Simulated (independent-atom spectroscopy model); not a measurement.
# Ion backscattering of Zr₅NiSb₉

Material: Zr₅NiSb₉, density 7.636 g/cm³ (from a DFT-relaxed cell). Calculated for a thin film: kinematic factor at the mean atomic weight, Rutherford cross section in the laboratory frame with L'Ecuyer screening, area = atoms × cross section. Energy loss, isotope splitting and nuclear resonances are left out, resolution is ideal, and atoms about as light as the ion give no peak.

Conditions: 0.3 MeV ¹H ions, scattering angle 170°.

| energy (keV) | assignment | relative intensity | kinematic factor | cross section (b/sr) |
| --- | --- | --- | --- | --- |
| 280.2 | Ni | 3.4 | 0.9341 | 11.3 |
| 287.1 | Zr | 34.5 | 0.9571 | 22.9 |
| 290.3 | Sb | 100.0 | 0.9677 | 36.8 |

Problem. How do the shares of the listed intensity compare with the atomic fractions?

Solution. Sb: 72.5 % of the intensity, 60.0 % of the atoms; Zr: 25.0 % of the intensity, 33.3 % of the atoms; Ni: 2.5 % of the intensity, 6.7 % of the atoms. The Rutherford cross section grows roughly as Z².
